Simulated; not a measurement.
TiAl3:
Space group I4/mmm (No. 139); a = b = 3.7789 Å, c = 8.4847 Å, α = β = γ = 90.00°

| atom | site | symmetry | x | y | z |
|---|---|---|---|---|---|
| Al | 2b | 4/mmm | 0.0000 | 0.0000 | 0.5000 |
| Al | 4d | -4m2 | 0.0000 | 0.5000 | 0.2500 |
| Ti | 2a | 4/mmm | 0.0000 | 0.0000 | 0.0000 |
(The calculation used a cell of 4 atoms; values per cell refer to that cell.)

Relaxed with LDA.

**Question.** Decompose the optical modes at the zone centre into irreducible representations, and say which are infrared and Raman allowed.

**Answer.** Point group 4/mmm: Γ_opt = 2A2u + B1g + Eg + 2Eu. Infrared: A2u, Eu. Raman: B1g, Eg.

**Question.** Assign frequencies (DFPT, the unnamed program at the LDA level (PAW)).

**Answer.** A2u 205, Eu 230, B1g 260, A2u 331, Eg 348, Eu 355 cm⁻¹.

Subscripts of B labels follow the axes of the standard setting.

The cell was relaxed with LDA under the symmetry of its start; of distortions, only those at the zone centre were tested. No spin polarisation was allowed. As this level gives no gap, phonon frequencies hold no LO–TO term and depend on the k-mesh and smearing (Fermi–Dirac, 0.1 eV here). Axis ratios of metals converge slowly with the k-mesh, so a and c are less sure than the volume.

Potentials: the later of the program's two PAW sets.
